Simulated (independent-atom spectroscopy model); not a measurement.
Calculated: angle-resolved photoelectron peak ratio of a uniform film on a substrate, with effective attenuation lengths from TPP-2M inelastic mean free paths (nominal band gaps) corrected for elastic scattering by the single-scattering albedo, Dirac-Hartree-Slater cross sections, magic-angle geometry in the dipole approximation. Angles are from the surface normal. Film B₄C (2.28 g/cm³) on GaAs (5.32 g/cm³), photon energy 1486.7 eV, peaks B 1s (film) and Ga 2p3/2 (substrate).

Attenuation lengths: 2.96 nm for the film peak in the film, 1.06 nm for the substrate peak in the film and 0.826 nm in the substrate.

Q: The model is R = R∞·[1 − exp(−d/(L_f cos θ))]/exp(−d/(L_s cos θ)), with L_f and L_s the lengths of the film and substrate peaks in the film, and R∞ = 0.3638 the ratio of the two bulk signals. How thick is the film?

```
emission angle (°)  film/substrate ratio
                 0                  6.20
                10                  6.57
                20                  7.87
                30                  11.0
                40                  18.8
                45                  27.6
                50                  45.2
                55                  85.8
```

A: d = 3.4 nm. At normal emission 1 − exp(−d/L_f) = 0.683 and exp(−d/L_s) = 0.0401, which gives R ≈ 6.20.
